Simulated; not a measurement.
Cr₃BIr:
```cif
data_B2Cr6Ir2
_chemical_formula_sum 'Cr6 Ir2 B2'
_space_group_name_H-M_alt 'P 1'
_space_group_IT_number 1
_cell_length_a 5.51687
_cell_length_b 5.51687
_cell_length_c 5.51687
_cell_angle_alpha 60.868
_cell_angle_beta 60.868
_cell_angle_gamma 60.868
loop_
_space_group_symop_operation_xyz
  'x, y, z'
loop_
_atom_site_label
_atom_site_type_symbol
_atom_site_fract_x
_atom_site_fract_y
_atom_site_fract_z
_atom_site_occupancy
Cr1 Cr 0.00000 0.50000 0.00000 1
Cr2 Cr 0.50000 0.00000 0.00000 1
Cr3 Cr 0.00000 0.00000 0.50000 1
Ir1 Ir 0.00000 0.00000 0.00000 1
B1 B 0.75000 0.75000 0.75000 1
Cr4 Cr 0.50000 0.00000 0.50000 1
Cr5 Cr 0.00000 0.50000 0.50000 1
Cr6 Cr 0.50000 0.50000 0.00000 1
Ir2 Ir 0.50000 0.50000 0.50000 1
B2 B 0.25000 0.25000 0.25000 1
```
The run is spin-polarised; directions of the spins, atom by atom: ↑ ↑ ↑ 0 0 ↓ ↓ ↓ 0 0.

Relaxed with r²SCAN.

### Question
Which orbitals make up the states near the Fermi level in r²SCAN in a plane-wave PAW code?

### Answer
Within 0.5 eV of the Fermi level: Cr 3d 69 %, Ir 5d 18 %, Cr 4s 5 %. Projections are on Löwdin-orthogonalised atomic valence shells; empty p or d shells of many metals are not among them.

### Question
Tabulate the density of states.

### Answer
States/eV per cell of 10 atoms, in 0.25 eV bins, energy from the Fermi level.

| E (eV) | total | Cr 3d | Ir 5d | B 2p |
|---|---|---|---|---|
| -7.85 | 0.88 | 0.17 | 0.04 | 0.05 |
| -7.60 | 0.53 | 0.10 | 0.03 | 0.04 |
| -7.35 | 0.32 | 0.06 | 0.02 | 0.03 |
| -7.10 | 0.18 | 0.04 | 0.01 | 0.02 |
| -6.85 | 0.09 | 0.02 | 0.01 | 0.01 |
| -6.60 | 0.21 | 0.01 | 0.01 | 0.06 |
| -6.35 | 1.16 | 0.14 | 0.06 | 0.30 |
| -6.10 | 3.89 | 1.17 | 0.23 | 0.79 |
| -5.85 | 6.09 | 1.96 | 0.47 | 1.51 |
| -5.60 | 5.73 | 1.83 | 0.48 | 1.54 |
| -5.35 | 2.67 | 1.00 | 0.30 | 0.82 |
| -5.10 | 2.25 | 0.89 | 0.31 | 0.72 |
| -4.85 | 3.12 | 1.26 | 0.50 | 0.82 |
| -4.60 | 4.93 | 2.18 | 1.35 | 0.68 |
| -4.35 | 12.79 | 5.78 | 3.24 | 1.50 |
| -4.10 | 6.97 | 3.39 | 1.80 | 0.88 |
| -3.85 | 16.52 | 7.71 | 5.94 | 2.01 |
| -3.60 | 10.89 | 5.07 | 4.00 | 1.26 |
| -3.35 | 8.47 | 3.93 | 3.51 | 0.45 |
| -3.10 | 13.96 | 5.47 | 7.08 | 0.72 |
| -2.85 | 11.37 | 4.15 | 6.11 | 0.62 |
| -2.60 | 8.47 | 3.63 | 3.93 | 0.43 |
| -2.35 | 9.86 | 5.08 | 3.53 | 0.65 |
| -2.10 | 11.51 | 6.71 | 3.24 | 0.64 |
| -1.85 | 11.87 | 7.93 | 2.16 | 0.91 |
| -1.60 | 10.00 | 6.79 | 1.81 | 0.73 |
| -1.35 | 10.06 | 6.91 | 2.10 | 0.51 |
| -1.10 | 15.84 | 11.14 | 3.13 | 0.69 |
| -0.85 | 15.39 | 10.49 | 3.37 | 0.58 |
| -0.60 | 10.65 | 6.93 | 2.44 | 0.39 |
| -0.35 | 5.14 | 3.33 | 0.97 | 0.13 |
| -0.10 | 4.65 | 3.05 | 0.95 | 0.07 |
| 0.15 | 4.35 | 3.02 | 0.84 | 0.08 |
| 0.40 | 6.64 | 5.02 | 1.03 | 0.16 |
| 0.65 | 12.72 | 10.21 | 1.45 | 0.40 |
| 0.90 | 11.58 | 9.26 | 1.06 | 0.39 |
| 1.15 | 9.17 | 7.01 | 1.16 | 0.46 |
| 1.40 | 10.92 | 8.19 | 1.63 | 0.46 |
| 1.65 | 7.62 | 5.55 | 1.34 | 0.26 |
| 1.90 | 10.75 | 7.98 | 1.79 | 0.22 |
| 2.15 | 10.88 | 8.71 | 1.29 | 0.30 |
| 2.40 | 9.61 | 8.05 | 0.87 | 0.17 |
| 2.65 | 9.46 | 7.89 | 0.88 | 0.25 |
| 2.90 | 8.16 | 6.43 | 0.77 | 0.35 |
| 3.15 | 5.94 | 4.12 | 0.27 | 0.63 |
| 3.40 | 7.83 | 5.37 | 0.19 | 1.02 |
| 3.65 | 5.60 | 3.33 | 0.13 | 1.07 |
| 3.90 | 3.18 | 1.59 | 0.09 | 0.68 |
| 4.15 | 3.31 | 1.49 | 0.08 | 0.74 |
| 4.40 | 3.10 | 1.31 | 0.06 | 0.77 |
| 4.65 | 2.15 | 0.86 | 0.04 | 0.58 |

Space group R-3m. The start of the workflow was typed in or built on a structure type; neither database checked (COD, Materials Project) lists it. Whether it is the stable phase at ambient conditions was not checked. The cell lies within 0.15 Å of space group Pm-3m, so the lower symmetry may be a remainder of the relaxation or due to the spin order. Symmetry was held in the r²SCAN relaxation, as lowered by the spin order; its stability against distortions is not shown here. The final state is antiferromagnetic, chosen from 4 collinear starts compared on coarse meshes (ties went to the first, and starts can fall back to one state), not a proven ground state. The volume moved by -17 % from the start of the relaxation. Its formation energy is positive at this level, so the cell may be metastable or incomplete. Other orbital occupations within this spin state were not tried. Scalar-relativistic: spin–orbit coupling is off unless named, which matters more the heavier the elements.

Potentials: the earlier of the program's two PAW sets. The files were generated under PBE; for other functionals the program regenerates the frozen cores, and for LDA and PBEsol the local potential too.
